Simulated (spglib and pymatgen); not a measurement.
```cif
data_Cs2I6Sn
_chemical_formula_sum 'Cs2 Sn1 I6'
_space_group_name_H-M_alt 'P 1'
_space_group_IT_number 1
_cell_length_a 8.32936
_cell_length_b 8.32936
_cell_length_c 8.32936
_cell_angle_alpha 60.000
_cell_angle_beta 60.000
_cell_angle_gamma 60.000
loop_
_space_group_symop_operation_xyz
  'x, y, z'
loop_
_atom_site_label
_atom_site_type_symbol
_atom_site_fract_x
_atom_site_fract_y
_atom_site_fract_z
_atom_site_occupancy
Cs1 Cs 0.25000 0.25000 0.25000 1
Cs2 Cs 0.75000 0.75000 0.75000 1
Sn1 Sn 0.00000 0.00000 0.00000 1
I1 I 0.24495 0.75505 0.75505 1
I2 I 0.75505 0.24495 0.24495 1
I3 I 0.75505 0.24495 0.75505 1
I4 I 0.24495 0.75505 0.24495 1
I5 I 0.75505 0.75505 0.24495 1
I6 I 0.24495 0.24495 0.75505 1
```

Task: Determine the space group and list the independent atoms.

Result: Cubic, point group m-3m, Pearson symbol cF36; the primitive cell holds 9 atoms. Sites, in one of the equivalent choices of origin:

Space group Fm-3m (No. 225); a = 11.780 Å, b = 11.780 Å, c = 11.780 Å, α = 90.00°, β = 90.00°, γ = 90.00°

| atom | site | symmetry | x | y | z |
|---|---|---|---|---|---|
| Cs | 8c | -43m | 0.2500 | 0.2500 | 0.2500 |
| Sn | 4a | m-3m | 0.0000 | 0.0000 | 0.0000 |
| I | 24e | 4m.m | 0.0000 | 0.0000 | 0.2450 |

The structure is the DFT-relaxed one (GGA, GGA+U or r2SCAN) of Materials Project entry mp-27636. By spglib and pymatgen, symprec 0.01 Å.
